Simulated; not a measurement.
MoS$_{2}$ in space group R3m (No. 160; Mo on 3a, S on 3a, S on 3a) under volume change, plane-wave PAW PBE+D3(BJ), shape and atoms relaxed at each volume.

```tsv
V (Å³/atom)	E − E(relaxed) (meV/atom)	P (GPa)	gap on the k-mesh (eV)
15.668	28.5	6.94	0.38
16.184	11.3	3.92	0.52
16.701	2.5	1.65	0.66
17.217	0.0	0.00	0.79
17.734	2.0	-1.17	0.92
18.250	6.9	-1.84	1.05
18.767	13.5	-2.30	1.18
```

Question: What does a third-order Birch–Murnaghan fit give for V₀, B₀ and B′?

Answer: V₀ = 17.22 Å³/atom, B₀ = 45.3 GPa, B′ = 11.1.

Question: How does the gap respond to pressure near equilibrium?

Answer: dE_g/d ln V ≈ 4.4 eV, so dE_g/dP = −(dE_g/d ln V)/B₀ ≈ -98 meV/GPa (for the gap sampled on this mesh).

The PBE+D3(BJ) relaxation kept the symmetry of its start. The run is not spin-polarised. Spin–orbit coupling is left out wherever it is not named.

Potentials: the earlier of the program's two PAW sets.
